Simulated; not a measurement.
A run. Input:

Input:
```yaml
crystal:
  lattice:
    - [3.1302001217, 0.0, 0.0]
    - [-1.5651000609, 2.7108328243, 0.0]
    - [0.0, 0.0, 36.0]
  periodic: [true, true, false]
  atoms:
    - { symbol: O, position: [0.3333333333, 0.6666666667, 0.4344756] }
    - { symbol: Hf, position: [0.6666666667, 0.3333333333, 0.4641855] }
    - { symbol: C, position: [0.0, 0.0, 0.5] }
    - { symbol: Hf, position: [0.3333333333, 0.6666666667, 0.5358145] }
    - { symbol: O, position: [0.6666666667, 0.3333333333, 0.5655244] }
kpoints:
  mp_grid: { grid: [12, 12, 1] }
basis: { xc_grid: 2 }
hamiltonian:
  xc: pbe
  pseudopotentials: { kind: paw }
scf:
  occupations: { method: gaussian, width: 0.05 }
relax:
  f_tol: 0.02
  max_steps: 150
  cell: {}
output:
  eigenvalues: true
```

Output (shortened):

```
Pseudopotential: O, paw, valence charge 6
Pseudopotential: Hf, paw, valence charge 26
Pseudopotential: C, paw, valence charge 4
Functional definition: PBE
Crystal: 5 atoms, lattice volume = 305.476 Å³
Basis set: ecut = 420 eV, 5917 PW (Γ), exchange–correlation on 48×48×486 points (8 copies of the dense FFT grid, shifted against one another)
Bands: 41, of which v1, the nominal top of the filled ones, is band 34 counted from 1 (33 counted from 0)
Symmetry: 12 space group operations
Space group: P-3m1 (ITA 164), of the structure as read, at distance tolerance 6.7e-5 Å
k-points: 19 of 144
SCF 1 converged in 10 iterations: F = -32834.125967 eV  dr2 = 3.82e-10
relax step   1: F+E_penalty+E_count = -32834.12596688 eV  Δ(F+E_penalty+E_count) = +0.000e0 eV  max|allowed force component| = 3.720e0 eV/Å  Δτ_max = 0.0000 Å  P = +19.026 N/m  Ω = 305.476 Å³  fix = [c, alpha, beta]  reactions: c +0.000 N/m  (10 SCF iters, …
Crystal: 5 atoms, lattice volume = 335.256 Å³
Basis set: ecut = 420 eV, 6673 PW (Γ), exchange–correlation on 48×48×486 points (8 copies of the dense FFT grid, shifted against one another)
SCF 2 converged in 8 iterations: F = -32834.720650 eV  dr2 = 3.99e-8
relax step   2: F+E_penalty+E_count = -32834.72064984 eV  Δ(F+E_penalty+E_count) = -5.947e-1 eV  max|allowed force component| = 1.887e0 eV/Å  Δτ_max = 0.1755 Å  P = -1.420 N/m  Ω = 335.256 Å³  energy of the carried Pulay correction = -2.150e-2 eV  fix = [c, …
Crystal: 5 atoms, lattice volume = 346.106 Å³
Basis set: ecut = 420 eV, 6841 PW (Γ), exchange–correlation on 48×48×486 points (8 copies of the dense FFT grid, shifted against one another)
SCF 3 converged in 9 iterations: F = -32834.761596 eV  dr2 = 5.44e-8
relax step   3: F+E_penalty+E_count = -32834.76159603 eV  Δ(F+E_penalty+E_count) = -4.095e-2 eV  max|allowed force component| = 4.154e-1 eV/Å  Δτ_max = 0.1466 Å  P = -5.362 N/m  Ω = 346.106 Å³  energy of the carried Pulay correction = -2.884e-2 eV  fix = [c, …
Crystal: 5 atoms, lattice volume = 333.825 Å³
Basis set: ecut = 420 eV, 6637 PW (Γ), exchange–correlation on 48×48×486 points (8 copies of the dense FFT grid, shifted against one another)
SCF 4 converged in 10 iterations: F = -32834.877282 eV  dr2 = 6.31e-10
relax step   4: F+E_penalty+E_count = -32834.87728183 eV  Δ(F+E_penalty+E_count) = -1.157e-1 eV  max|allowed force component| = 3.651e-2 eV/Å  Δτ_max = 0.0943 Å  P = -0.501 N/m  Ω = 333.825 Å³  energy of the carried Pulay correction = -2.051e-2 eV  fix = [c, …
Crystal: 5 atoms, lattice volume = 333.241 Å³
Basis set: ecut = 420 eV, 6601 PW (Γ), exchange–correlation on 48×48×486 points (8 copies of the dense FFT grid, shifted against one another)
SCF 5 converged in 5 iterations: F = -32834.878108 eV  dr2 = 7.12e-8
relax step   5: F+E_penalty+E_count = -32834.87810797 eV  Δ(F+E_penalty+E_count) = -8.261e-4 eV  max|allowed force component| = 2.074e-2 eV/Å  Δτ_max = 0.0024 Å  P = -0.103 N/m  Ω = 333.241 Å³  energy of the carried Pulay correction = -2.010e-2 eV  fix = [c, …
Crystal: 5 atoms, lattice volume = 333.176 Å³
SCF 6 converged in 6 iterations: F = -32834.878161 eV  dr2 = 4.21e-9
relax step   6: F+E_penalty+E_count = -32834.87816101 eV  Δ(F+E_penalty+E_count) = -5.304e-5 eV  max|allowed force component| = 2.257e-2 eV/Å  Δτ_max = 0.0024 Å  P = +0.047 N/m  Ω = 333.176 Å³  energy of the carried Pulay correction = -2.006e-2 eV  fix = [c, …
Crystal: 5 atoms, lattice volume = 333.169 Å³
SCF 7 converged in 5 iterations: F = -32834.878191 eV  dr2 = 5.52e-9
relax step   7: F+E_penalty+E_count = -32834.87819103 eV  Δ(F+E_penalty+E_count) = -3.002e-5 eV  max|allowed force component| = 5.896e-5 eV/Å  Δτ_max = 0.0011 Å  P =  0.000 N/m  Ω = 333.169 Å³  energy of the carried Pulay correction = -2.005e-2 eV  fix = [c, …
Crystal: 5 atoms, lattice volume = 333.169 Å³
SCF 8 converged in 9 iterations: F = -32834.909800 eV  dr2 = 3.32e-12
relax step   8: F+E_penalty+E_count = -32834.90979982 eV  Δ(F+E_penalty+E_count) = -3.161e-2 eV  max|allowed force component| = 9.668e-3 eV/Å  Δτ_max = 0.0000 Å  P = +0.577 N/m  Ω = 333.169 Å³  fix = [c, alpha, beta]  reactions: c +0.000 N/m  stress off …
Crystal: 5 atoms, lattice volume = 334.172 Å³
Basis set: ecut = 420 eV, 6661 PW (Γ), exchange–correlation on 48×48×486 points (8 copies of the dense FFT grid, shifted against one another)
SCF 9 converged in 6 iterations: F = -32834.909660 eV  dr2 = 9.85e-9
relax step   9: F+E_penalty+E_count = -32834.90966000 eV  Δ(F+E_penalty+E_count) = +1.398e-4 eV  max|allowed force component| = 1.466e-3 eV/Å  Δτ_max = 0.0030 Å  P = +0.027 N/m  Ω = 334.172 Å³  energy of the carried Pulay correction = -6.519e-4 eV  fix = [c, …
Crystal: 5 atoms, lattice volume = 334.172 Å³
SCF 10 converged in 7 iterations: F = -32834.910412 eV  dr2 = 5.93e-12
relax step  10: F+E_penalty+E_count = -32834.91041233 eV  Δ(F+E_penalty+E_count) = -7.523e-4 eV  max|allowed force component| = 1.261e-3 eV/Å  Δτ_max = 0.0000 Å  P = +0.033 N/m  Ω = 334.172 Å³  fix = [c, alpha, beta]  reactions: c +0.000 N/m  stress off …
SCF converged after 7 iterations
Free energy (F): -32834.910412 eV
Harris-Foulkes:  -32834.910412 eV  (|F-HF|=2.20e-8)
Internal energy: -32834.910412 eV  (E = F + TS)
E sigma→0 (E₀):  -32834.910412 eV
Fermi energy:    -4.844985 eV
--- Per-component energies (eV) ---
  E_band       = -1461.451338
  E_kinetic    = 1280.938289
  E_local      = -333326.429114  (includes V_loc(G=0)·N_el)
  E_nonlocal   = -2364.233052
  E_hartree    = 165479.190954
  E_xc         = -795.779266
  E_vxc        = -780.361782  (∫ρ·V_xc dr)
  E_paw        = -14269.670347  (= ΣΔE_a)
  E_vpaw       = 2770.247563  (= ΣTr[D̂ρ^β])
  E_aug_tail   = 0.004898  (compensation charges beyond the density's cutoff)
  E_ewald      = 151161.067227
  E_smearing   =  0.000000  (= −TS)
  E_closure    =  0.000000  (closes the sum)
  Σ components = -32834.910412   (vs F -32834.910412, Δ=0.00e0)
--- Forces (eV/Å), atoms counted from 1 ---
  atom   1  O      0.00000000     0.00000000    -0.00066943
  atom   2  Hf     0.00000000     0.00000000    -0.00126060
  atom   3  C      0.00000000     0.00000000     0.00000000
  atom   4  Hf     0.00000000     0.00000000     0.00126060
  atom   5  O      0.00000000     0.00000000     0.00066943
  max |Σ_I F_I| component: 9.25e-18 eV/Å
--- 2D stress c σ (N/m, compression-positive) ---
        0.032535       0.000000       0.000000
        0.000000       0.032535       0.000000
        0.000000       0.000000       0.000000
  P = ½ c Tr σ = 0.0325 N/m
--- Band table (eV; the first three rows and the last of 19) ---
  k-point 0: bands = ["-67.1256", "-67.1101", "-36.0916", "-35.8163", "-35.6099", "-35.6099", "-35.5837", "-35.5837", "-24.0274", "-23.9342", "-17.0862", "-17.0331", "-17.0244", "-17.0244", "-17.0141", "-17.0112", "-17.0112", "-16.9833", "-16.9833", …
  k-point 1: bands = ["-67.1234", "-67.1083", "-36.0787", "-35.8223", "-35.6462", "-35.6294", "-35.6207", "-35.5906", "-23.9792", "-23.8974", "-17.0800", "-17.0313", "-17.0216", "-17.0159", "-17.0125", "-17.0120", "-17.0093", "-16.9864", "-16.9839", …
  k-point 2: bands = ["-67.1171", "-67.1034", "-36.0427", "-35.8674", "-35.7576", "-35.7095", "-35.6492", "-35.6102", "-23.8571", "-23.8033", "-17.0708", "-17.0264", "-17.0139", "-17.0122", "-17.0075", "-17.0046", "-16.9949", "-16.9872", "-16.9852", …
  k-point 18: bands = ["-67.0837", "-67.0837", "-36.1286", "-36.1286", "-36.0142", "-35.9234", "-35.7853", "-35.7853", "-23.4280", "-23.4280", "-17.0417", "-17.0152", "-17.0152", "-17.0072", "-17.0072", "-17.0040", "-16.9942", "-16.9942", "-16.9903", …
  ° read free of the cell's end (the report's vacuum.weakly_bound_levels)
--- Relaxed structure (8 steps of the walk, 8 accepted, 2 SCFs on fresh bases) ---
  F+E_penalty+E_count = -32834.91041233 eV   max|allowed force component| = 1.261e-3 eV/Å   (the final SCF, on the basis selected at the relaxed cell)
  cell:  # Å, volume = 334.1717 Å³
    - [3.2739214554038027, 3.01930183700791e-11, 2.725446967592458e-83]
    - [-1.636960727728049, 2.835299150359518, -5.493988239261569e-83]
    - [3.1344989783596326e-82, -5.486340945195968e-82, 36.0]
  atoms:
    - { symbol: O, position: [0.33333333333333337, 0.6666666666666667, 0.43574199260238905] }
    - { symbol: Hf, position: [0.6666666666666666, 0.33333333333333337, 0.46169377436090664] }
    - { symbol: C, position: [0.0, 0.0, 0.5] }
    - { symbol: Hf, position: [0.33333333333333337, 0.6666666666666667, 0.5383062256390934] }
    - { symbol: O, position: [0.6666666666666666, 0.33333333333333337, 0.5642580073976111] }
```

Cost: roughly 5 core-minutes on shared cores.

The layer was typed in or built on a layer type; whether it exists free-standing was not checked. The PBE relaxation kept the symmetry of its start; its stability against distortions is not shown here. The run is not spin-polarised. Spin–orbit coupling is left out wherever it is not named.

Potentials: the later of the program's two PAW sets.

The program is a plane-wave DFT code.
